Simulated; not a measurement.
Eu:
```
CELL_PARAMETERS angstrom
     -2.21276     2.21276     2.21276
      2.21276    -2.21276     2.21276
      2.21276     2.21276    -2.21276
ATOMIC_POSITIONS crystal
  Eu 0.00000 0.00000 0.00000
```
Starting moments (μB, in the order of the atoms Eu): 7.8.

A property workflow with r²SCAN+D4 in a plane-wave PAW code, all on one shared machine, so costs are rough. They are CPU times relative to one bare SCF run on the 13×13×13 mesh, and much of their spread comes from the meshes listed.

```json
[
 {"step": "first relaxation (coarse mesh)", "k-mesh, cutoff": "10×10×10, 500 eV", "relative cost": "4"},
 {"step": "final relaxation", "k-mesh, cutoff": "13×13×13, 500 eV", "relative cost": "4"},
 {"step": "SCF, bands and DOS", "k-mesh, cutoff": "13×13×13, 500 eV", "relative cost": "3"},
 {"step": "elastic tensor (finite strains)", "k-mesh, cutoff": "19×19×19, 500 eV", "relative cost": "30"},
 {"step": "six volumes for the equation of state", "k-mesh, cutoff": "13×13×13, 500 eV", "relative cost": "6"}
]
```

Two routes to the bulk modulus. The equation of state gives 14.6 GPa at cost 6; the elastic tensor gives K_Reuss = 14.5 GPa at cost 30, with the shear constants besides. The equation of state is cheaper, in part as the elastic run took a denser mesh. The moduli differ by 1.0 %.

The first relaxation (coarser mesh, looser tolerances, same smearing) ended 0.81 % from the final volume.

Space group Im-3m (bcc (W type)). The r²SCAN+D4 relaxation kept the symmetry of its start. The runs after the relaxations start from the moments given (the first relaxation from 7.0 μB); the last run of the workflow is ferromagnetic, chosen from 3 collinear starts compared on coarse meshes (ties went to the first, and starts can fall back to one state), not a proven ground state. Textbook magnetic order: helical. Caveat: open 4f shells can settle in a state that is not the lowest. No Hubbard U is applied. The pairwise dispersion correction was not fitted to metals. As this level gives no gap, shear constants depend on the k-mesh and smearing (Fermi–Dirac, 0.1 eV here). Spin–orbit coupling is left out wherever it is not named.

Potentials: the later of the program's two PAW sets.
